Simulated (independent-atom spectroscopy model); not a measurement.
Simulated: angle-resolved photoelectron peak ratio of a uniform film on a substrate, with effective attenuation lengths from TPP-2M inelastic mean free paths (nominal band gaps) corrected for elastic scattering by the single-scattering albedo, Dirac-Hartree-Slater cross sections, magic-angle geometry in the dipole approximation. Angles are from the surface normal. Film WS₂ (6.86 g/cm³) on GaN (6.15 g/cm³), photon energy 1486.7 eV, peaks W 4d5/2 (film) and Ga 2p3/2 (substrate).

Attenuation lengths: 1.87 nm for the film peak in the film, 0.759 nm for the substrate peak in the film and 0.707 nm in the substrate.

Task: The model is R = R∞·[1 − exp(−d/(L_f cos θ))]/exp(−d/(L_s cos θ)), with L_f and L_s the lengths of the film and substrate peaks in the film, and R∞ = 0.4500 the ratio of the two bulk signals. How thick is the film?

| emission angle (°) | film/substrate ratio |
| --- | --- |
| 0 | 6.59 |
| 10 | 6.96 |
| 20 | 8.26 |
| 30 | 11.3 |
| 40 | 18.8 |
| 45 | 26.9 |
| 50 | 42.7 |
| 55 | 78.2 |

Result: d = 2.3 nm. At normal emission 1 − exp(−d/L_f) = 0.708 and exp(−d/L_s) = 0.0483, which gives R ≈ 6.59.
